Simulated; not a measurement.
Input:

Li3Sb:
```cif
data_Li3Sb
_chemical_formula_sum 'Li3 Sb1'
_space_group_name_H-M_alt 'P 1'
_space_group_IT_number 1
_cell_length_a 4.63125
_cell_length_b 4.63125
_cell_length_c 4.63125
_cell_angle_alpha 60.000
_cell_angle_beta 60.000
_cell_angle_gamma 60.000
loop_
_space_group_symop_operation_xyz
  'x, y, z'
loop_
_atom_site_label
_atom_site_type_symbol
_atom_site_fract_x
_atom_site_fract_y
_atom_site_fract_z
_atom_site_occupancy
Li1 Li 0.50000 0.50000 0.50000 1
Li2 Li 0.75000 0.75000 0.75000 1
Li3 Li 0.25000 0.25000 0.25000 1
Sb1 Sb 0.00000 0.00000 0.00000 1
```

This is the PBE-relaxed structure.

Task: All from PBE in a plane-wave PAW code, unless another level is named. Estimate the band gap.

Result: 0.71 eV (indirect).

Task: Predict the electron effective mass.

Result: 0.28, 0.28, 0.79 mₑ (principal values).

Task: What about the formation energy from the elements (no fitted shifts)?

Result: -0.64 eV/atom.

Task: Predict the conduction-band minimum.

Result: at X (3 equivalent valleys).

Space group Fm-3m. The workflow started from a Materials Project entry (that database holds measured and hypothetical structures alike); the Crystallography Open Database files this formula in space group No. 225, but the cells were not matched. Its standing as an ambient phase is unchecked. The PBE relaxation kept the symmetry of its start; its stability against distortions is not shown here. The references are the lowest solids computed at this level, not always the standard phases. Scalar-relativistic: spin–orbit coupling is off unless named, which matters more the heavier the elements.

Potentials: the later of the program's two PAW sets.
